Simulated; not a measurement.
TaAs:
```yaml
crystal:
  lattice:
    - [3.17893, 0.00000, 0.00000]
    - [0.00000, 3.17893, 0.00000]
    - [0.00000, 0.00000, 3.17893]
  atoms:
    - { symbol: Ta, position: [0.00000, 0.00000, 0.00000] }
    - { symbol: As, position: [0.50000, 0.50000, 0.50000] }
```

Relaxed with PBEsol. Special points in fractions of this cell's reciprocal vectors: Γ (0.000, 0.000, 0.000); X (0.000, 0.500, 0.000); M (0.500, 0.500, 0.000); R (0.500, 0.500, 0.500).

**Question.** List the band energies nearest the Fermi level at these points for PBEsol with spin–orbit coupling in a plane-wave PAW code.

**Answer.** In eV from the Fermi level; about four levels below and three above (degenerate sets whole), none deeper than 8.9 eV; points with the same levels are listed once.

```json
[
 {"k": "Γ", "below": "-3.10 -3.10 -3.10 -3.10 -0.43 -0.43", "above": "0.35 0.35 0.35 0.35"},
 {"k": "X", "below": "-2.30 -2.30 -2.02 -2.02", "above": "2.65 2.65 3.95 3.95"},
 {"k": "M", "below": "-4.71 -4.71 -3.26 -3.26", "above": "0.05 0.05 0.25 0.25"},
 {"k": "R", "below": "-6.53 -6.53 -6.53 -6.53", "above": "1.97 1.97 3.65 3.65 3.65 3.65"}
]
```

Space group Pm-3m (CsCl type). The cell is a constructed one: a structure type filled with these elements; neither database checked (COD, Materials Project) lists it. It is not the phase usual at ambient conditions (space group No. 109). The cell was relaxed with PBEsol under the symmetry of its start; of distortions, only those at the zone centre were tested. The run is not spin-polarised.

Potentials: the earlier of the program's two PAW sets. The files were generated under PBE; for other functionals the program regenerates the frozen cores, and for LDA and PBEsol the local potential too.
